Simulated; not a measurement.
Is this NaTe2 stable against decomposition?

The calculation used DFT PBE, scalar-relativistic, plane waves, PAW. Settings: cutoff 420 eV, Γ-centred meshes spaced at most about 0.3 Å⁻¹, and about 0.25 Å⁻¹ or finer for metals (2π included), Gaussian smearing. No spin polarisation.

Energies over the elements count from the elements' standard structures at the same level, with no fitted energy shifts.

All energies are static (0 K, no zero-point motion). Spin–orbit coupling, which can matter for Te, is left out. In NaTe2 P4/mmm an odd number of electrons in the primitive cell allows no gap without spin; a larger cell or a magnetic state could open one. The reference form of Te is held partly by dispersion forces, which this level lacks.

The competitors are the elements and 2 reference phases of this chemical system (from databases or known types: Na2Te, NaTe3), relaxed at the same level; other known phases may be missing.

The candidate was reached from: Na between sheets of the Se type, stage 1, changed on relaxing.

```
CELL_PARAMETERS angstrom
4.49677 0.00000 0.00000
0.00000 4.49677 0.00000
0.00000 0.00000 4.98947
ATOMIC_POSITIONS crystal
Na 0.00000 0.00000 0.50000
Te 0.50000 0.00000 0.00000
Te 0.00000 0.50000 0.00000
```

Task: Is it stable, and against what?

Result: Not stable. Its formation energy is -0.457 eV/atom. The lowest competing mixture at this composition is this:

```csv
phase,space group,source,share of atoms,ΔE_f (eV/atom)
Na2Te,Fm-3m (No. 225),COD,0.2000,-0.940
NaTe3,P-3c1 (No. 165),Materials Project,0.8000,-0.389
```

The mixture lies at -0.499 eV/atom, and the candidate lies 42 meV/atom above it. The candidate matches no cell in the subsets of the Crystallography Open Database and the Materials Project at hand. Such a margin is small enough for a metastable phase. Shaken at random and relaxed again it fell by 9 meV/atom, so it probably isn't a firm minimum.
